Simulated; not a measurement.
**C as a free-standing sheet: computed properties**

C:
```
CELL_PARAMETERS angstrom
      9.40668     0.00000     0.00000
     -4.70334     8.14642     0.00000
      0.00000     0.00000    26.00000
ATOMIC_POSITIONS crystal
  C  0.15127 0.00000 0.50000
  C  0.15127 0.15127 0.50000
  C  0.00000 0.15127 0.50000
  C  0.84873 0.00000 0.50000
  C  0.84873 0.84873 0.50000
  C  0.00000 0.84873 0.50000
  C  0.29917 0.00000 0.50000
  C  0.29917 0.29917 0.50000
  C  0.00000 0.29917 0.50000
  C  0.70083 0.00000 0.50000
  C  0.70083 0.70083 0.50000
  C  0.00000 0.70083 0.50000
  C  0.42908 0.00000 0.50000
  C  0.42908 0.42908 0.50000
  C  0.00000 0.42908 0.50000
  C  0.57092 0.00000 0.50000
  C  0.57092 0.57092 0.50000
  C  0.00000 0.57092 0.50000
```
Free-standing layer in the xy plane with vacuum along z and no interaction between images.

Method: r²SCAN+D4 (plane waves, PAW). Lattice and atoms are relaxed at this level; other levels are named.

### Structure

| Item | Result |
|---|---|
| In-plane lattice | a = 9.407 Å |
| Distance between the outermost nuclei | 0.00 Å |

### Electronic structure

| Property | Result |
|---|---|
| Band gap | 0.59 eV (direct) |
| Valence-band maximum | at Γ |
| Conduction-band minimum | at Γ |
| Ionisation potential (Kohn–Sham) | 5.48 eV |
| Electron affinity (Kohn–Sham) | 4.89 eV |
| Electron effective mass, in the valley at Γ | band 1: 0.095 mₑ; band 2: 0.073 mₑ |
| Hole effective mass, in the valley at Γ | band 1: 0.098 mₑ; band 2: 0.077 mₑ |
| HSE06 gap on the r²SCAN+D4 cell | 0.97 eV |
| HSE06 ionisation potential | 5.74 eV |

Space group P6/mmm (graphdiyne-type). The layer was typed in or built on a layer type; whether it exists free-standing was not checked. It is flat by the symmetry kept. Symmetry was held in the r²SCAN+D4 relaxation; its stability against distortions is not shown here.

Potentials: the later of the program's two PAW sets.
